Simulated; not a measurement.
**Quadrupolar parameters in Na4YZnP3O12**

The cell is a computed structure from the Materials Project (it need not be an observed phase), atoms as given.

Space group R3c:H (No. 161); a = 9.2991, c = 22.6226 Å, γ = 120.00°.

```csv
site,Wyckoff,site symmetry,x,y,z
Na1,18b,1,0.3048,0.3460,0.5802
Na7,6a,3.,0.0000,0.0000,0.4932
Y,6a,3.,0.0000,0.0000,0.6515
Zn,6a,3.,0.0000,0.0000,0.3438
P,18b,1,0.9707,0.3396,0.5852
O19,18b,1,0.2169,0.0270,0.3071
O25,18b,1,0.7812,0.9789,0.6958
O31,18b,1,0.0187,0.8304,0.4140
O37,18b,1,0.9897,0.1821,0.5882
```

One atom of each set is listed; the run and its k-mesh use a cell of 42 atoms with edges of 9.26, 9.26, 9.26 Å.

Level of theory: DFT, r2SCAN, plane waves and PAW, scalar-relativistic, 500 eV cutoff, Γ-centred 3×3×3 k-points, Fermi–Dirac smearing 0.02 eV.

V_zz is the principal component of the electric field gradient with the largest magnitude, η = (V_xx − V_yy)/V_zz and C_Q = eQV_zz/h. ν_Q = 3|C_Q|/[2I(2I − 1)].

Na-23: I = 3/2, Q = 104.0 mb; ⁶⁷Zn: I = 5/2, Q = 122.0 mb; O-17: I = 5/2, Q = -25.58 mb. Nuclear quadrupole moments: year-2017 set (Pyykkö).

Task: Give the quadrupolar parameters of the distinct sites.

Result: 

```csv
site,atoms,first shell,C_Q (MHz),η,ν_Q (MHz)
Na1,6,"8 O at 2.47–3.09 Å; also 3 P at 3.04–3.29 Å, 2 O at 3.30–3.52 Å, 1 Na at 3.38 Å",-1.83,0.65,0.913
Na7,2,6 O at 2.45–2.77 Å,-2.20,0.00,1.10
Zn,2,6 O at 2.08–2.30 Å,8.05,0.00,1.21
O19,6,"1 P at 1.55 Å, 1 Zn at 2.08 Å, angle 147°; also 2 Na at 2.59–3.02 Å",-6.34,0.18,0.951
O25,6,"1 P at 1.55 Å, 1 Y at 2.19 Å, angle 149°; also 3 Na at 2.84–3.30 Å",-5.15,0.10,0.773
O31,6,"1 P at 1.55 Å; also 1 Zn at 2.30 Å, 3 Na at 2.45–2.50 Å",-5.75,0.16,0.863
O37,6,"1 P at 1.56 Å, 1 Y at 2.26 Å; also 3 Na at 2.54–2.77 Å",-5.48,0.14,0.822
```

An axis of threefold or higher order runs through Na7 and Zn, so V_zz lies along it and η is zero. At O19, O25 and O37 V_zz points along the shorter of its two bonds, to P (within 8°) in each case. At O31 V_zz points along its bond to P (within 4°).

Y, P have no stable isotope with a ground-state quadrupole moment in the table, so these sites are left out.

At this cell the principal stresses reach 5 GPa in size with r2SCAN, which can matter for small gradients. The largest force is 0.5 eV/Å, so the atoms aren't at the calculated equilibrium and relaxing them would move these values. Without spin–orbit coupling (the program notes it for Y) the gradients can shift by some per cent, and by up to a factor of two, as the program warns. With these PAW files V_zz is typically within 2 to 3 % of all-electron values, but misses above 10 % occur on Zn.

Cost: the run behind this (42 atoms in its input) took 3.6 min (wall time) on one thread of Intel Xeon Platinum 8488C (Sapphire Rapids). Command: `dft run input.yaml --threads 1 --pin off --max-ram 2560MiB --backend cpu --events-out ev --progress --plain --runs-dir out`. The host was shared, so the time is rough. The program was a development build.
